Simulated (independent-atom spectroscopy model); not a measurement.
**Nd₂SO₆: electron backscattering and penetration**

Material: Nd₂SO₆, density 5.957 g/cm³ (from a cell in the Crystallography Open Database). Simulated by single-scattering Monte Carlo in a thick homogeneous target (6000 tracks per energy, so values carry statistical noise): Dirac partial-wave elastic cross sections of free atoms and continuous slowing down by the Joy-Luo formula, without straggling or secondary electrons. Tracks are followed down to 3 % of the beam energy or 100 eV, whichever is larger.

Input settings:

```yaml
task: "sem"
elements: ["Nd", "S", "O"]
counts: [2, 1, 6]
density: 5.957   # g/cm^3
beam_energy: [3, 10, 25]   # keV
tilt: 0   # deg
```

Beam tilt 0° from the normal.

```
beam (keV)  backscatter coefficient  mean exit energy / beam energy  depth holding 99 % of tracks (nm)  median deposition depth (nm)  radius holding 90 % of exits (nm)
         3                     0.32                            0.69                                 82                            25                                 39
        10                     0.32                            0.71                                510                           160                                270
        25                     0.35                            0.72                               2200                           670                               1200
```

Run: 1.5 s of CPU time on 1 thread of Intel(R) Xeon(R) Processor @ 2.60GHz (shared host), peak memory 0.87 GiB.
